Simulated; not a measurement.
Input file for the program:

Input:
```yaml
crystal:
  lattice:
    - [4.5871751886, 0.0, 0.0]
    - [-2.2935875943, 3.9726102449, 0.0]
    - [0.0, 0.0, 26.0]
  periodic: [true, true, false]
  atoms:
    - { symbol: Ag, position: [0.0, 0.0, 0.5] }
    - { symbol: Pt, position: [0.3333333333, 0.6666666667, 0.5] }
    - { symbol: Pt, position: [0.6666666667, 0.3333333333, 0.5] }
kpoints:
  mp_grid: { grid: [18, 18, 1] }
basis: { xc_grid: 2 }
hamiltonian:
  xc: pbe
  pseudopotentials: { kind: paw }
scf:
  occupations: { method: gaussian, width: 0.1 }
relax:
  f_tol: 0.002
  max_steps: 80
  cell: { stress_2d_tol: 0.01 }
output:
  eigenvalues: true
```

Output (shortened):

```
Pseudopotential: Ag, paw, valence charge 19
Pseudopotential: Pt, paw, valence charge 18
Functional definition: PBE
Crystal: 3 atoms, lattice volume = 473.800 Å³
Basis set: ecut = 420 eV, 9297 PW (Γ), exchange–correlation on 64×64×360 points (8 copies of the dense FFT grid, shifted against one another)
Bands: 33, of which v1, the nominal top of the filled ones, is band 28 counted from 1 (27 counted from 0)
Symmetry: 24 space group operations
Space group: P6/mmm (ITA 191), of the structure as read, at distance tolerance 7.8e-5 Å
k-points: 37 of 324
SCF iter   1: F=—  HF=-32633.944075 eV  |F-HF|=—  |Δ(HF+E_count)|=         —  Δρ=3.01e-3  dr2=2.21e-2  ethr=1.77e-3  ⟨swp⟩=17.0  Hψ=9155  notcnv=0
preconditioner: auto → LDOS
SCF iter   2: F=—  HF=-32633.947254 eV  |F-HF|=—  |Δ(HF+E_count)|=   3.18e-3  Δρ=6.91e-4  dr2=2.63e-3  ethr=4.01e-5  ⟨swp⟩=4.1  Hψ=3565  notcnv=0  defer=36
SCF iter   3: F=—  HF=-32633.947440 eV  |F-HF|=—  |Δ(HF+E_count)|=   1.86e-4  Δρ=4.09e-4  dr2=9.71e-4  ethr=4.78e-6  ⟨swp⟩=3.5  Hψ=2862  notcnv=0  defer=36
SCF iter   4: F=—  HF=-32633.947336 eV  |F-HF|=—  |Δ(HF+E_count)|=   1.04e-4  Δρ=1.51e-4  dr2=1.46e-4  ethr=1.76e-6  ⟨swp⟩=3.1  Hψ=2095  notcnv=0  defer=36
SCF iter   5: F=—  HF=-32633.947424 eV  |F-HF|=—  |Δ(HF+E_count)|=   8.81e-5  Δρ=8.40e-5  dr2=3.86e-5  ethr=2.66e-7  ⟨swp⟩=3.7  Hψ=2902  notcnv=0  defer=36
SCF iter   6: F=—  HF=-32633.947628 eV  |F-HF|=—  |Δ(HF+E_count)|=   2.04e-4  Δρ=1.53e-5  dr2=1.63e-6  ethr=7.01e-8  ⟨swp⟩=3.2  Hψ=2471  notcnv=0  defer=35
iter 7 did not close the SCF: its close was put off until two iterations running show no level that it waits for move by more than its bar …
SCF iter   7: F=-32633.947633 eV  HF=-32633.947632 eV  |F-HF|=3.47e-7  |Δ(HF+E_count)|=   3.92e-6  Δρ=2.89e-6  dr2=4.52e-8  ethr=1.82e-10  ⟨swp⟩=32.1  Hψ=10816  notcnv=0
iter 8 did not close the SCF: its close was put off until two iterations running show no level that it waits for move by more than its bar …
SCF iter   8: F=-32633.947633 eV  HF=-32633.947633 eV  |F-HF|=4.25e-8  |Δ(HF+E_count)|=   3.22e-7  Δρ=9.52e-7  dr2=4.54e-9  ethr=8.21e-11  ⟨swp⟩=9.6  Hψ=6007  notcnv=0
iter 9 did not close the SCF: its close was put off until two iterations running show no level that it waits for move by more than its bar …
SCF iter   9: F=-32633.947633 eV  HF=-32633.947633 eV  |F-HF|=8.03e-9  |Δ(HF+E_count)|=   3.71e-8  Δρ=1.53e-7  dr2=5.13e-11  ethr=8.25e-12  ⟨swp⟩=6.8  Hψ=5092  notcnv=0
SCF iter  10: F=-32633.947633 eV  HF=-32633.947633 eV  |F-HF|=2.44e-10  |Δ(HF+E_count)|=   7.73e-9  Δρ=2.35e-8  dr2=2.27e-12  ethr=1.00e-12  ⟨swp⟩=5.2  Hψ=3657  notcnv=0
SCF 1 converged in 10 iterations: F = -32633.947633 eV  dr2 = 2.27e-12
relax step   1: F+E_penalty+E_count = -32633.94763265 eV  Δ(F+E_penalty+E_count) = +0.000e0 eV  max|allowed force component| = 3.701e-17 eV/Å  Δτ_max = 0.0000 Å  P = -0.011 N/m  Ω = 473.800 Å³  fix = [c, alpha, beta]  reactions: c  0.000 N/m  (10 SCF iters, …
Crystal: 3 atoms, lattice volume = 473.721 Å³
iter 1 solved again at ethr=4.95e-10 eV; its pass at ethr=3.10e-3 eV (dr2=2.72e-7 eV) is discarded
SCF iter   1: F=—  HF=-32633.947638 eV  |F-HF|=—  |Δ(HF+E_count)|=         —  Δρ=7.21e-6  dr2=2.26e-7  ethr=4.95e-10  ⟨swp⟩=4.3  Hψ=7011  notcnv=0
preconditioner: auto → LDOS
SCF iter   2: F=—  HF=-32633.947639 eV  |F-HF|=—  |Δ(HF+E_count)|=   6.30e-7  Δρ=3.63e-6  dr2=6.54e-8  ethr=4.10e-10  ⟨swp⟩=3.2  Hψ=2496  notcnv=0
SCF iter   3: F=—  HF=-32633.947639 eV  |F-HF|=—  |Δ(HF+E_count)|=   1.55e-7  Δρ=1.56e-6  dr2=1.33e-8  ethr=1.19e-10  ⟨swp⟩=2.9  Hψ=2222  notcnv=0
SCF iter   4: F=—  HF=-32633.947639 eV  |F-HF|=—  |Δ(HF+E_count)|=   1.31e-7  Δρ=5.79e-7  dr2=2.06e-9  ethr=2.41e-11  ⟨swp⟩=3.2  Hψ=2334  notcnv=0
iter 5 did not close the SCF: its close was put off until two iterations running show no level that it waits for move by more than its bar …
SCF iter   5: F=-32633.947639 eV  HF=-32633.947639 eV  |F-HF|=9.73e-9  |Δ(HF+E_count)|=   3.25e-8  Δρ=1.84e-7  dr2=2.13e-10  ethr=1.00e-12  ⟨swp⟩=9.9  Hψ=8256  notcnv=0
iter 6 did not close the SCF: its close was put off until two iterations running show no level that it waits for move by more than its bar …
SCF iter   6: F=-32633.947639 eV  HF=-32633.947639 eV  |F-HF|=1.83e-9  |Δ(HF+E_count)|=   8.03e-9  Δρ=3.26e-8  dr2=3.22e-12  ethr=1.00e-12  ⟨swp⟩=6.8  Hψ=6102  notcnv=0
iter 7 did not close the SCF: its close was put off until two iterations running show no level that it waits for move by more than its bar …
SCF iter   7: F=-32633.947639 eV  HF=-32633.947639 eV  |F-HF|=7.28e-11  |Δ(HF+E_count)|=   1.69e-9  Δρ=6.94e-9  dr2=1.73e-13  ethr=1.00e-12  ⟨swp⟩=4.6  Hψ=4639  notcnv=0
iter 8 did not close the SCF: its close was put off until two iterations running show no level that it waits for move by more than its bar …
SCF iter   8: F=-32633.947639 eV  HF=-32633.947639 eV  |F-HF|=1.46e-11  |Δ(HF+E_count)|=  5.09e-11  Δρ=1.23e-9  dr2=7.10e-15  ethr=1.00e-12  ⟨swp⟩=2.6  Hψ=3316  notcnv=0
SCF iter   9: F=-32633.947639 eV  HF=-32633.947639 eV  |F-HF|=1.09e-11  |Δ(HF+E_count)|=  1.09e-11  Δρ=2.51e-10  dr2=1.73e-16  ethr=1.00e-12  ⟨swp⟩=2.5  Hψ=3279  notcnv=0
SCF 2 converged in 9 iterations: F = -32633.947639 eV  dr2 = 1.73e-16
relax step   2: F+E_penalty+E_count = -32633.94763887 eV  Δ(F+E_penalty+E_count) = -6.222e-6 eV  max|allowed force component| = 1.850e-17 eV/Å  Δτ_max = 0.0000 Å  P = +0.003 N/m  Ω = 473.721 Å³  energy of the carried Pulay correction = +5.468e-6 eV  fix = [c, …
Crystal: 3 atoms, lattice volume = 473.721 Å³
iter 1 solved again at ethr=1.16e-6 eV; its pass at ethr=3.10e-3 eV (dr2=6.37e-4 eV) is discarded
SCF iter   1: F=—  HF=-32633.947433 eV  |F-HF|=—  |Δ(HF+E_count)|=         —  Δρ=1.84e-6  dr2=6.00e-9  ethr=1.16e-6  ⟨swp⟩=5.7  Hψ=14379  notcnv=0  defer=1
preconditioner: auto → LDOS
SCF iter   2: F=—  HF=-32633.947634 eV  |F-HF|=—  |Δ(HF+E_count)|=   2.01e-4  Δρ=2.46e-6  dr2=1.22e-8  ethr=1.09e-11  ⟨swp⟩=8.1  Hψ=6464  notcnv=0
SCF iter   3: F=—  HF=-32633.947634 eV  |F-HF|=—  |Δ(HF+E_count)|=   7.66e-9  Δρ=1.06e-6  dr2=1.84e-9  ethr=1.09e-11  ⟨swp⟩=3.3  Hψ=2719  notcnv=0
SCF iter   4: F=—  HF=-32633.947634 eV  |F-HF|=—  |Δ(HF+E_count)|=   4.31e-9  Δρ=7.43e-7  dr2=9.40e-10  ethr=3.35e-12  ⟨swp⟩=1.7  Hψ=1594  notcnv=0
SCF iter   5: F=—  HF=-32633.947634 eV  |F-HF|=—  |Δ(HF+E_count)|=  5.49e-10  Δρ=3.22e-7  dr2=1.74e-10  ethr=1.71e-12  ⟨swp⟩=2.9  Hψ=2010  notcnv=0
SCF iter   6: F=—  HF=-32633.947634 eV  |F-HF|=—  |Δ(HF+E_count)|=  8.37e-11  Δρ=1.85e-7  dr2=6.09e-11  ethr=1.00e-12  ⟨swp⟩=2.0  Hψ=1745  notcnv=0
SCF iter   7: F=—  HF=-32633.947634 eV  |F-HF|=—  |Δ(HF+E_count)|=  4.37e-11  Δρ=1.72e-7  dr2=5.16e-11  ethr=1.00e-12  ⟨swp⟩=1.5  Hψ=1430  notcnv=0
SCF iter   8: F=—  HF=-32633.947634 eV  |F-HF|=—  |Δ(HF+E_count)|=  7.28e-12  Δρ=5.05e-8  dr2=5.00e-12  ethr=1.00e-12  ⟨swp⟩=1.4  Hψ=1379  notcnv=0
SCF iter  10: F=-32633.947634 eV  HF=-32633.947634 eV  |F-HF|=1.16e-10  |Δ(HF+E_count)|=  4.00e-11  Δρ=1.21e-8  dr2=3.70e-13  ethr=1.00e-12  ⟨swp⟩=18.9  Hψ=9316  notcnv=0
SCF 3 converged in 10 iterations: F = -32633.947634 eV  dr2 = 3.70e-13
relax step   3: F+E_penalty+E_count = -32633.94763419 eV  Δ(F+E_penalty+E_count) = +4.679e-6 eV  max|allowed force component| = 1.850e-17 eV/Å  Δτ_max = 0.0000 Å  P = +0.003 N/m  Ω = 473.721 Å³  fix = [c, alpha, beta]  reactions: c +0.000 N/m  stress off …
basis re-selected at this cell: Δ(F+E_penalty+E_count) = +4.679e-6 eV, ΔP = +0.000 N/m vs the last step
the relaxation is at rest under the 24 symmetry operations that the run kept from its start: a minimum is not shown …
SCF converged after 10 iterations
Free energy (F): -32633.947634 eV
Harris-Foulkes:  -32633.947634 eV  (|F-HF|=1.16e-10)
Internal energy: -32633.900493 eV  (E = F + TS)
E sigma→0 (E₀):  -32633.924063 eV
Entropy (-TS):   -0.047142 eV (-15.714 meV/atom)
Fermi energy:    -6.252854 eV
--- Per-component energies (eV) ---
  E_band       = -1941.447496
  E_kinetic    = 1800.147538
  E_local      = -94932.865251  (includes V_loc(G=0)·N_el)
  E_nonlocal   = 480.459821
  E_hartree    = 46268.669405
  E_xc         = -705.507744
  E_vxc        = -836.224710  (∫ρ·V_xc dr)
  E_paw        = -22810.463570  (= ΣΔE_a)
  E_vpaw       = -990.304391  (= ΣTr[D̂ρ^β])
  E_aug_tail   = 0.000713  (compensation charges beyond the density's cutoff)
  E_ewald      = 37265.658595
  E_smearing   = -0.047142  (= −TS)
  E_closure    =  0.000000  (closes the sum)
  Σ components = -32633.947634   (vs F -32633.947634, Δ=0.00e0)
  [band-id]    e_kinetic+e_local+e_nonlocal+2·e_hartree+e_vxc+e_vpaw+e_augmentation_tail = -1941.447470   (vs E_band -1941.447496, Δ=2.58e-5)
--- Forces (eV/Å), atoms counted from 1 ---
  atom   1  Ag     0.00000000     0.00000000     0.00000000
  atom   2  Pt     0.00000000     0.00000000     0.00000000
  atom   3  Pt     0.00000000     0.00000000     0.00000000
  max |Σ_I F_I| component: 2.78e-17 eV/Å
--- 2D stress c σ (N/m, compression-positive) ---
        0.003062       0.000000       0.000000
        0.000000       0.003062       0.000000
        0.000000       0.000000       0.000000
  P = ½ c Tr σ = 0.0031 N/m
--- Band table (eV; the first three rows and the last of 37) ---
  k-point 0: bands = ["-103.5623", "-103.5292", "-97.4363", "-61.0508", "-61.0508", "-60.6473", "-58.1743", "-58.1743", "-57.8916", "-57.8916", "-57.2421", "-57.1835", "-13.0661", "-10.3410", "-10.3410", "-9.8181", "-9.8181", "-9.0822", "-9.0510", "-9.0510", …
  k-point 1: bands = ["-103.5621", "-103.5294", "-97.4363", "-61.0509", "-61.0507", "-60.6473", "-58.1746", "-58.1724", "-57.8937", "-57.8912", "-57.2417", "-57.1839", "-13.0229", "-10.3989", "-10.3778", "-9.8359", "-9.8300", "-9.2472", "-9.1546", "-9.0277", …
  k-point 2: bands = ["-103.5614", "-103.5301", "-97.4363", "-61.0511", "-61.0504", "-60.6472", "-58.1754", "-58.1667", "-57.8999", "-57.8901", "-57.2405", "-57.1851", "-12.8954", "-10.5794", "-10.4687", "-9.8843", "-9.8586", "-9.3928", "-9.2796", "-9.0076", …
  k-point 36: bands = ["-103.5457", "-103.5457", "-97.4364", "-61.0493", "-61.0493", "-60.6470", "-58.2040", "-58.0315", "-58.0315", "-57.8685", "-57.2130", "-57.2130", "-11.8934", "-11.8934", "-11.4752", "-9.9958", "-9.9958", "-9.0373", "-8.9718", "-7.9937", …
  ° read free of the cell's end (the report's vacuum.weakly_bound_levels)
--- Relaxed structure (2 steps of the walk, 2 accepted, 1 SCFs on fresh bases) ---
  F+E_penalty+E_count = -32633.94763419 eV   max|allowed force component| = 1.850e-17 eV/Å   (the final SCF, on the basis selected at the relaxed cell)
  cell:  # Å, volume = 473.7209 Å³
    - [4.586794604609958, 0.0, 0.0]
    - [-2.293397302304979, 3.9722806495336234, 0.0]
    - [0.0, 0.0, 26.0]
  atoms:
    - { symbol: Ag, position: [0.0, 0.0, 0.49999999999999994] }
    - { symbol: Pt, position: [0.33333333333333326, 0.6666666666666665, 0.49999999999999994] }
    - { symbol: Pt, position: [0.6666666666666665, 0.33333333333333326, 0.49999999999999994] }
```

Cost: around 2.5 core-minutes (rough) on shared cores.

The layer was typed in or built on a layer type; whether it exists free-standing was not checked. It is flat by the symmetry kept. The cell was relaxed with PBE under the symmetry of its start; its stability against distortions is not shown here. No spin polarisation was allowed. Spin–orbit coupling is left out wherever it is not named.

Potentials: the later of the program's two PAW sets.

The program is a plane-wave DFT code.
